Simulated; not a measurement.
In PBE in a plane-wave PAW code, MoAs2 in the monoclinic phase (C2/m; Mo on 4i, As on 4i, As on 4i) relaxes to a = 9.146 Å, b = 3.327 Å, c = 7.762 Å, β = 119.2°. Its formation energy from the elements is -0.25 eV/atom, with no fitted shifts.

Electronic character: metallic (no gap).

The first step of the workflow began from a Materials Project structure, measured or hypothetical; the Crystallography Open Database copy checked does not list it. COD files the formula under space group No. 5, so this cell is another polymorph or a model. Its standing as an ambient phase is unchecked. Symmetry was held in the PBE relaxation; its stability against distortions is not shown here. The run is not spin-polarised. The references are the lowest solids computed at this level, not always the standard phases. Scalar-relativistic: spin–orbit coupling is off unless named, which matters more the heavier the elements.

Potentials: the earlier of the program's two PAW sets.
